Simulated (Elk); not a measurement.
RbEuS2 (R-3m), DFT, LDA (Perdew-Wang)+U, all-electron APW+lo, Dirac cores, scalar-relativistic bands with second-variational spin-orbit coupling (Elk 11.2.3 with local patches).

Command: `OMP_NUM_THREADS=2 elk`

```
tasks
  0
  15

xctype
  3

rgkmax
  7.5

gmaxvr
  14.0

lmaxapw
  9

lmaxo
  7

lmaxi
  2

nrmtscf
  1.5

nempty
  14

epspot
  1e-06

epsengy
  1e-05

maxscl
  160

lradstp
  4

swidth
  0.0029399

reducebf
  0.5

spinpol
  .true.

cmagz
  .true.

spinorb
  .true.

sppath
  './'

avec
  3.89850499510 2.25080290829 14.41861033089
  -3.89850499510 2.25080290829 14.41861033089
  0.00000000000 -4.50160581676 14.41861033089

atoms
  3
  'Rb.in'
  1
  0.000000000000 0.000000000000 0.000000000000   0.00000 0.00000 0.00000
  'Eu.in'
  1
  0.500000000000 0.500000000000 0.500000000000   0.00000 0.00000 -0.50000
  'S.in'
  2
  0.231900000000 0.231900000000 0.231900000000   0.00000 0.00000 0.50000
  0.768100000000 0.768100000000 0.768100000000   0.00000 0.00000 0.50000

ngridk
  6 6 6

dft+u
  1 1
  2 3 0.091873 0.018375

wplot
  90 100 1
  0 0.33
```

A second run in the same folder changes:

```diff
 tasks
-  0
+  1
   15
+  120
 
 epspot
-  1e-06
+  0.0001
 
 epsengy
-  1e-05
+  0.001
 
 maxscl
-  160
+  25
 
 ngridk
-  6 6 6
+  9 9 9
```

Problem. How does this run end?

Solution. The run did not converge.
```
┌─────────────────────────────────┐
│ Elk code version 11.2.3 started │
└─────────────────────────────────┘

┌──────────────────┐
│ Current task : 0 │
└──────────────────┘

[remarks of the patched build are left out]
┌───────────────────┐
│ Current task : 15 │
└───────────────────┘

[remarks of the patched build are left out]
Info(writelsj):
 muffin-tin L, S and J expectation values written to LSJ.OUT

┌──────────────────┐
│ Elk code stopped │
└──────────────────┘
--- run 2 ---

┌─────────────────────────────────┐
│ Elk code version 11.2.3 started │
└─────────────────────────────────┘

┌──────────────────┐
│ Current task : 1 │
└──────────────────┘

[remarks of the patched build are left out]
Warning(gndstate): failed to reach self-consistency after 25 loops

[remarks of the patched build are left out]
┌───────────────────┐
│ Current task : 15 │
└───────────────────┘

[remarks of the patched build are left out]
Info(writelsj):
 muffin-tin L, S and J expectation values written to LSJ.OUT

┌────────────────────┐
│ Current task : 120 │
└────────────────────┘

[remarks of the patched build are left out]
Info(writepmat):
 momentum matrix elements written to file PMAT.OUT

┌──────────────────┐
│ Elk code stopped │
└──────────────────┘

--- INFO.OUT, end ---
pecies : 3 (S)
   atom 1                    :  -0.1692008544
   atom 2                    :  -0.1692008544
 total in muffin-tins        :    5.995821563
 total moment                :    5.930691612

RMS change in Kohn-Sham potential (target) :   0.4237247859E-02 (  0.1000000000E-03)
Absolute change in total energy (target)   :   0.2796157587     (  0.1000000000E-02)

┌──────────────────┐
│ Loop number : 25 │
└──────────────────┘

Reached self-consistent loops maximum

Energies :
 Fermi                       :     0.12747622153316
 sum of occupied eigenvalues :     -8871.8460018258
 electron kinetic            :      15648.949246141
 core electron kinetic       :      15399.727839389
 Coulomb                     :     -29886.124529418
 Coulomb potential           :     -24016.339754297
 nuclear-nuclear             :     -1226.1142571352
 electron-nuclear            :     -33322.685387336
 Hartree                     :      4662.6751150542
 Madelung                    :     -17877.954652269
 xc potential                :     -503.94900976756
 xc effective B-field        :    -0.50423612097553
 external B-field            :      0.0000000000000
 exchange                    :     -370.07165440102
 correlation                 :     -12.104167502602
 DFT+U                       :     0.22099579148621
 electron entropic           :    -0.20933868459538E-02
 total energy                :     -14619.132202776
 (external B-field energy excluded from total)

Density of states at Fermi energy :    76.23408550
 (states/Hartree/unit cell)

Estimated indirect band gap :   0.2378007936E-03
 from k-point 50 to k-point 54
Estimated direct band gap   :   0.1045586333E-01
 at k-point 39

Charges :
 core                        :    94.00000000
 valence                     :    38.00000000
 interstitial                :    6.989398580
 muffin-tins (core leakage)
  species : 1 (Rb)
   atom 1                    :    35.31645341     (  0.1284454708E-03)
  species : 2 (Eu)
   atom 1                    :    60.94212312     (  0.2437434282E-04)
  species : 3 (S)
   atom 1                    :    14.37601245     (  0.9843939898E-04)
   atom 2                    :    14.37601245     (  0.9843939898E-04)
 total in muffin-tins        :    125.0106014
 total calculated charge     :    131.9986929
 total charge                :    132.0000000
 error                       :   0.1307099588E-02

Moments :
 interstitial                :  -0.5326527891E-01
 muffin-tins
  species : 1 (Rb)
   atom 1                    :  -0.5638097859E-02
  species : 2 (Eu)
   atom 1                    :    6.304304293
  species : 3 (S)
   atom 1                    :  -0.1601631339
   atom 2                    :  -0.1601631339
 total in muffin-tins        :    5.978339927
 total moment                :    5.925074649

┌──────────────────────────────┐
│ Self-consistent loop stopped │
└──────────────────────────────┘

Warning : core states of species 1 leak from the muffin-tin :   0.1284454708E-03

Warning : forces or DFT+U at lmaxo under 8 : 7

Wrote STATE.OUT
```

Cost: a run of the Elk calculation behind this (4 atoms in its input) lasted 23 min of wall time on 2 threads of Arm Neoverse V2. The host was shared with other jobs, which can slow a run.
